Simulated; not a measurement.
YbTl:
```cif
data_TlYb
_chemical_formula_sum 'Yb1 Tl1'
_space_group_name_H-M_alt 'P 1'
_space_group_IT_number 1
_cell_length_a 3.79921
_cell_length_b 3.79921
_cell_length_c 3.79921
_cell_angle_alpha 90.000
_cell_angle_beta 90.000
_cell_angle_gamma 90.000
loop_
_space_group_symop_operation_xyz
  'x, y, z'
loop_
_atom_site_label
_atom_site_type_symbol
_atom_site_fract_x
_atom_site_fract_y
_atom_site_fract_z
_atom_site_occupancy
Yb1 Yb 0.50000 0.50000 0.50000 1
Tl1 Tl 0.00000 0.00000 0.00000 1
```

A property workflow with r²SCAN (plane waves, PAW), all on one shared machine, so costs are rough. They are CPU times relative to one bare SCF run on the 11×11×11 mesh.

```
step                                      k-mesh, cutoff  relative cost
--------------------------------------  ----------------  -------------
first relaxation (coarse mesh)             9×9×9, 500 eV              5
final relaxation                        11×11×11, 500 eV            [?]
SCF, bands and DOS                      11×11×11, 500 eV            [?]
SCF and bands with spin–orbit coupling     8×8×8, 500 eV              8
Bader charges                           11×11×11, 500 eV            [?]
six volumes for the equation of state   11×11×11, 500 eV              6
```

### Question
Estimate the withheld costs.

### Answer

- SCF, bands and DOS, relative cost: 3
- final relaxation, relative cost: 2
- Bader charges, relative cost: 1

Space group Pm-3m (CsCl type). The workflow started from an entry of the Crystallography Open Database (COD). Its standing as an ambient phase is unchecked. Symmetry was held in the r²SCAN relaxation; whether a distortion lowers the energy is not shown. The workflow began spin-polarised and lost its moments. The cell computed holds one Yb atom, so no antiferromagnetic order was within reach. The 4f shell is in the valence. No Hubbard U is applied. Scalar-relativistic: spin–orbit coupling is off unless named, which matters more the heavier the elements.

Potentials: the later of the program's two PAW sets.
